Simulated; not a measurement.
Input file for the program:

Input:
```yaml
crystal:
  lattice:
    - [5.0683544702, 0.0, 0.0]
    - [-2.5341772351, 4.3893237266, 0.0]
    - [0.0, 0.0, 3.0726285614]
  atoms:
    - { symbol: Mg, position: [0.0, 0.0, 0.0] }
    - { symbol: Mg, position: [0.3333333333, 0.6666666667, 0.5] }
    - { symbol: Mg, position: [0.6666666667, 0.3333333333, 0.5] }
kpoints:
  mp_grid: { grid: [9, 9, 13] }
  band_path:
    path:
      - [[0.0, 0.0, 0.0], [0.5, 0.0, 0.0], [0.3333333333, 0.3333333333, 0.0], [0.0, 0.0, 0.0], [0.0, 0.0, 0.5], [0.5, 0.0, 0.5], [0.3333333333, 0.3333333333, 0.5], [0.0, 0.0, 0.5]]  # Γ-M-K-Γ-A-L-H-A
      - [[0.5, 0.0, 0.5], [0.5, 0.0, 0.0]]  # L-M
      - [[0.3333333333, 0.3333333333, 0.5], [0.3333333333, 0.3333333333, 0.0]]  # H-K
    npoints: 12
basis: { xc_grid: 2 }
hamiltonian:
  xc: pbesol
  pseudopotentials: { paw: { folder: ./paw }, kind: paw }
scf:
  n_extra_bands: 8
  convergence: { dr2_threshold: 0.0000000001 }
  occupations: { method: gaussian, width: 0.1 }
checkpoint: { write: metal.run }
output:
  forces: true
  stress: true
  eigenvalues: true
  cutoff_correction: 700 eV
  dos:
    e_range: [-15.0, 12.0]
    de: 0.05
    nscf_kmesh: { grid: [14, 14, 20] }
    projected: { site_lists: { cell: [Mg] } }
```

Output (shortened):

```
Pseudopotential: Mg, paw, valence charge 10
Functional definition: PBEsol
Crystal: 3 atoms, lattice volume = 68.356 Å³
Basis set: ecut = 420 eV, 1325 PW (Γ), exchange–correlation on 72×72×48 points (8 copies of the dense FFT grid, shifted against one another)
Bands: 23, of which v1, the nominal top of the filled ones, is band 15 counted from 1 (14 counted from 0)
Symmetry: 24 space group operations
Space group: P6/mmm (ITA 191), of the structure as read, at distance tolerance 4.1e-5 Å
k-points: 84 of 1053
SCF iter   1: F=—  HF=-5736.040849 eV  |F-HF|=—  |Δ(HF+E_count)|=         —  Δρ=1.39e-2  dr2=1.81e-1  ethr=3.10e-3  ⟨swp⟩=5.2  Hψ=8462  notcnv=0  defer=32
preconditioner: auto → none
SCF iter   2: F=—  HF=-5736.020587 eV  |F-HF|=—  |Δ(HF+E_count)|=   2.03e-2  Δρ=9.78e-3  dr2=9.24e-2  ethr=6.03e-4  ⟨swp⟩=2.0  Hψ=2978  notcnv=0  defer=146
SCF iter   3: F=—  HF=-5735.991057 eV  |F-HF|=—  |Δ(HF+E_count)|=   2.95e-2  Δρ=1.68e-3  dr2=2.67e-3  ethr=3.08e-4  ⟨swp⟩=2.0  Hψ=2189  notcnv=0  defer=146
SCF iter   4: F=—  HF=-5735.990480 eV  |F-HF|=—  |Δ(HF+E_count)|=   5.77e-4  Δρ=1.73e-4  dr2=4.68e-5  ethr=8.90e-6  ⟨swp⟩=2.9  Hψ=2984  notcnv=0  defer=146
SCF iter   5: F=—  HF=-5735.990479 eV  |F-HF|=—  |Δ(HF+E_count)|=   8.69e-7  Δρ=3.88e-5  dr2=3.29e-6  ethr=1.56e-7  ⟨swp⟩=2.0  Hψ=1950  notcnv=0  defer=146
SCF iter   6: F=—  HF=-5735.990479 eV  |F-HF|=—  |Δ(HF+E_count)|=   2.15e-7  Δρ=5.94e-6  dr2=2.33e-8  ethr=1.10e-8  ⟨swp⟩=1.9  Hψ=1946  notcnv=0  defer=146
SCF iter   7: F=—  HF=-5735.990479 eV  |F-HF|=—  |Δ(HF+E_count)|=   3.07e-9  Δρ=1.67e-6  dr2=8.69e-10  ethr=7.76e-11  ⟨swp⟩=2.0  Hψ=2038  notcnv=0  defer=146
SCF iter   8: F=-5735.990479 eV  HF=-5735.990479 eV  |F-HF|=9.09e-13  |Δ(HF+E_count)|=  8.28e-10  Δρ=9.61e-8  dr2=3.22e-12  ethr=1.00e-12  ⟨swp⟩=9.8  Hψ=8153  notcnv=0
SCF 1 converged in 8 iterations: F = -5735.990479 eV  dr2 = 3.22e-12
NSCF: frozen V_eff on 111 k-points
NSCF: frozen V_eff on 264 k-points
SCF converged after 8 iterations
Free energy (F): -5735.990479 eV
Harris-Foulkes:  -5735.990479 eV  (|F-HF|=9.09e-13)
Internal energy: -5735.985991 eV  (E = F + TS)
E sigma→0 (E₀):  -5735.988235 eV
Entropy (-TS):   -0.004488 eV (-1.496 meV/atom)
Estimated correction to a cutoff of 700 eV: -0.001166 eV
Fermi energy:    5.676349 eV
--- Per-component energies (eV) ---
  E_band       = -1068.687918
  E_kinetic    = 207.681462
  E_local      = -5139.079826  (includes V_loc(G=0)·N_el)
  E_nonlocal   = 588.183510
  E_hartree    = 1751.479036
  E_xc         = -77.096517
  E_vxc        = -99.910160  (∫ρ·V_xc dr)
  E_paw        = -870.296207  (= ΣΔE_a)
  E_vpaw       = -128.520460  (= ΣTr[D̂ρ^β])
  E_aug_tail   = -0.000453  (compensation charges beyond the density's cutoff)
  E_ewald      = -2197.033582
  E_core_change = 0.176587  (= ΣΔE_core)
  E_smearing   = -0.004488  (= −TS)
  E_closure    =  0.000000  (closes the sum)
  Σ components = -5735.990479   (vs F -5735.990479, Δ=0.00e0)
  [band-id]    e_kinetic+e_local+e_nonlocal+2·e_hartree+e_vxc+e_vpaw+e_augmentation_tail = -1068.687855   (vs E_band -1068.687918, Δ=6.25e-5)
--- Forces (eV/Å), atoms counted from 1 ---
  atom   1  Mg     0.00000000     0.00000000     0.00000000
  atom   2  Mg     0.00000000     0.00000000     0.00000000
  atom   3  Mg     0.00000000     0.00000000     0.00000000
  max |Σ_I F_I| component: 2.31e-17 eV/Å
--- Stress (GPa, compression-positive) ---
        0.000070       0.000000       0.000000
        0.000000       0.000070       0.000000
        0.000000       0.000000       0.000743
  P = ⅓ Tr σ = 0.0003 GPa (0.003 kbar)
--- Band table (eV; the first three rows and the last of 84) ---
  k-point 0: bands = ["-70.0751", "-70.0286", "-70.0236", "-37.0179", "-37.0179", "-37.0028", "-36.9832", "-36.9832", "-36.9608", "-36.9555", "-36.9525", "-36.9525", "-1.3348", "5.8626", "5.8626", "5.9140", "5.9140", "6.9952", "7.0604", "13.6780", "14.1309", …
  k-point 1: bands = ["-70.0750", "-70.0285", "-70.0235", "-37.0177", "-37.0177", "-37.0042", "-36.9831", "-36.9831", "-36.9624", "-36.9570", "-36.9525", "-36.9525", "-1.2401", "5.9487", "5.9487", "6.0003", "6.0003", "7.0685", "7.1496", "11.8095", "16.1113", …
  k-point 2: bands = ["-70.0748", "-70.0282", "-70.0232", "-37.0171", "-37.0171", "-37.0082", "-36.9827", "-36.9827", "-36.9666", "-36.9609", "-36.9523", "-36.9523", "-0.9565", "6.2069", "6.2069", "6.2593", "6.2593", "7.2460", "7.4132", "9.9403", "16.3610", "16.3610", "16.4788"]
  k-point 83: bands = ["-70.0734", "-70.0245", "-70.0245", "-37.0289", "-37.0154", "-37.0154", "-36.9826", "-36.9826", "-36.9825", "-36.9661", "-36.9661", "-36.9484", "4.3374", "4.5020", "4.5020", "5.6688", "5.6688", "5.9281", "11.2677", "11.8332", "11.8332", …
```

Cost: roughly 20 core-seconds on shared cores.

A made-up cell: these elements were put on the sites of a structure type; the Crystallography Open Database copy checked does not list it. It is not the phase usual at ambient conditions (space group No. 194). The PBEsol relaxation kept the symmetry of its start. At this level the phase is dynamically unstable (imaginary phonons).

Potentials: the earlier of the program's two PAW sets. The files were generated under PBE; for other functionals the program regenerates the frozen cores, and for LDA and PBEsol the local potential too.

The program is a plane-wave DFT code.
